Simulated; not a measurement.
CaSi₃Ir:
```
CELL_PARAMETERS angstrom
     -2.10779     2.10779     4.95016
      2.10779    -2.10779     4.95016
      2.10779     2.10779    -4.95016
ATOMIC_POSITIONS crystal
  Ca 0.99993 0.99993 0.00000
  Si 0.40854 0.40854 0.00000
  Si 0.25925 0.75925 0.50000
  Si 0.75925 0.25925 0.50000
  Ir 0.64714 0.64714 0.00000
```

Relaxed with PBE. Special points in fractions of this cell's reciprocal vectors: Γ (0.000, 0.000, 0.000); X (0.000, 0.000, 0.500); P (0.250, 0.250, 0.250); N (0.000, 0.500, 0.000); M (0.500, 0.500, -0.500); S (0.295, 0.705, -0.295); S0 (-0.295, 0.295, 0.295); R (-0.091, 0.091, 0.500); G (0.500, 0.500, -0.091).

Q: List the band energies nearest the Fermi level at these points for the unnamed program at the PBE level (PAW).

A: In eV from the Fermi level; about four levels below and three above (degenerate sets whole), none deeper than 8.9 eV; points with the same levels are listed once.

| k | below | above |
|---|---|---|
| Γ | -2.49 -2.35 -1.13 -1.13 | 0.61 0.61 0.89 |
| X | -2.86 -1.97 -1.84 -1.55 | 2.51 3.97 4.00 |
| P | -2.77 -1.88 -1.88 -1.73 | 2.15 4.03 4.03 |
| N | -2.94 -2.72 -1.50 -0.75 | 0.07 0.80 2.58 |
| M | -2.41 -2.41 -1.51 -0.30 | 2.02 2.02 2.63 |
| S | -3.21 -1.80 -1.68 -1.02 | 0.53 1.28 2.63 |
| R | -2.56 -1.86 -1.47 -1.13 | 2.40 3.83 4.08 |

Space group I4mm. The first step of the workflow began from a Materials Project structure, measured or hypothetical; the Crystallography Open Database copy checked does not list it. Whether it is the stable phase at ambient conditions was not checked. The cell was relaxed with PBE under the symmetry of its start; whether a distortion lowers the energy is not shown. The run is not spin-polarised. Spin–orbit coupling is left out wherever it is not named.

Potentials: the later of the program's two PAW sets.
